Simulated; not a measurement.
**Compressing ZrZn**

Computed with DFT PBEsol, scalar-relativistic, plane waves, PAW. (420 eV cutoff, 12×12×12 k-mesh, Gaussian smearing of 0.10 eV, no spin polarisation)

Reference structure (relaxed):

```
Zr Zn
1.0
     3.29234    0.00000    0.00000
     0.00000    3.29234    0.00000
     0.00000    0.00000    3.29234
Zr Zn
1 1
Cartesian
  1.6462 1.6462 1.6462
  0.0000 0.0000 0.0000
```

Cell and atoms are relaxed at each pressure within the symmetry of the start, at zero temperature, so transitions that lower the symmetry aren't seen. The k-mesh given is that at zero pressure and may differ at others. a, b and c are the lengths of the cell vectors above.

```
P (GPa) V (Å³/atom) V/V0  a (Å) b (Å) c (Å)
     -2        18.16  1.018  3.312  3.312  3.312
      0        17.84  1.000  3.292  3.292  3.292
      2        17.56  0.984  3.275  3.275  3.275
      5        17.17  0.962  3.250  3.250  3.250
     10        16.60  0.930  3.214  3.214  3.214
     20        15.69  0.879  3.154  3.154  3.154
     40        14.37  0.805  3.063  3.063  3.063
```

What bulk modulus and pressure derivative fit these points?

A third-order Birch–Murnaghan fit gives B0 = 119 GPa and B0' = 4.0.

Cost: 7 of the runs behind this (inputs of 2 atoms) needed 6.7 to 15 s of wall time each (median 9.7 s), on 1 to 2 threads of Arm Neoverse V2 or Intel Xeon Platinum 8488C (Sapphire Rapids). For example: PBEsol cell relaxation, 6.7 s on 2 threads. The hosts were shared, so the times are rough. The program was a development build.
